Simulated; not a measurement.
B$_{6}$P (R-3m), relaxed with PBEsol (plane waves, PAW): a = b = 5.969 Å, c = 11.789 Å, α = β = 90.00°, γ = 120.00°.

```
Quantity                         Value
-------------------------------  -----
gap (eV)                          2.39
ΔH_f (eV/atom)                   -0.29
B₀ by P(V) fit (GPa)               204
electron conductivity mass (mₑ)   0.37
```

Question: The same phase is relaxed and computed with r²SCAN in the same code. What are the cell and these values now?

Answer: a = b = 5.979 Å, c = 11.829 Å, α = β = 90.00°, γ = 120.00°.

- gap (eV) = 2.67
- ΔH_f (eV/atom) = -0.33
- B₀ by P(V) fit (GPa) = 206
- electron conductivity mass (mₑ) = 0.36

Standing as an ambient phase not checked: B6P, R-3m (B on 18h, B on 18h, P on 6c). All cells were relaxed under the symmetry of their starts (and spin orders); stability against distortions was not tested throughout.

Potentials: the earlier of the program's two PAW sets. The files were generated under PBE; for other functionals the program regenerates the frozen cores, and for LDA and PBEsol the local potential too.

The program is a plane-wave DFT code.

Formation energies count from the lowest solids of the elements computed at the same level, not from gases.
